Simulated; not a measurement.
Energies of structures of V$_{3}$Si at several levels, each column relative to the first row (Pm-3n, cP8, A15 (Cr3Si type)), in eV/atom. Geometries are relaxed with PBEsol (plane waves to 420 eV, PAW, scalar-relativistic) unless a column says relaxed; all runs are the program, PAW (cutoffs: PBE, relaxed 420 eV). Columns compare only within themselves.

```tsv
structure	PBEsol	PBE, relaxed
Pm-3n, cP8, A15 (Cr3Si type)	0.00	0.00
P4/mmm, tP4, AFLOW prototype AB3_tP4_123_a_ce (L6_0, as in Ti3Cu)	+0.12	[?]
Pnma, oP16, AFLOW prototype AB3_oP16_62_c_cd (D0_11, as in Fe3C)	+0.17	[?]
Fm-3m, cF16, AFLOW prototype AB3_cF16_225_a_bc (D0_3, as in BiF3)	+0.17	[?]
```

Problem. Fill in the missing entries.

Solution. 
- P4/mmm, tP4, AFLOW prototype AB3_tP4_123_a_ce (L6_0, as in Ti3Cu), PBE, relaxed: +0.11
- Pnma, oP16, AFLOW prototype AB3_oP16_62_c_cd (D0_11, as in Fe3C), PBE, relaxed: +0.15
- Fm-3m, cF16, AFLOW prototype AB3_cF16_225_a_bc (D0_3, as in BiF3), PBE, relaxed: +0.16

At PBE, relaxed the lowest of those computed is still Pm-3n, cP8, A15 (Cr3Si type). Against PBEsol, PBE moves these energy differences by -0.02 to -0.01 eV/atom and the volumes by +3.3 % to +3.4 %.

Each run could gain symmetry but not lose that of its start, so entries can be saddle points. From databases, or of a type measured for this composition: Pm-3n, cP8, A15 (Cr3Si type); the others are generated cells (placed on structure types, drawn at random, substituted or restacked) that were not matched to a known phase here. Static energies at zero pressure. No spin polarisation in the result.
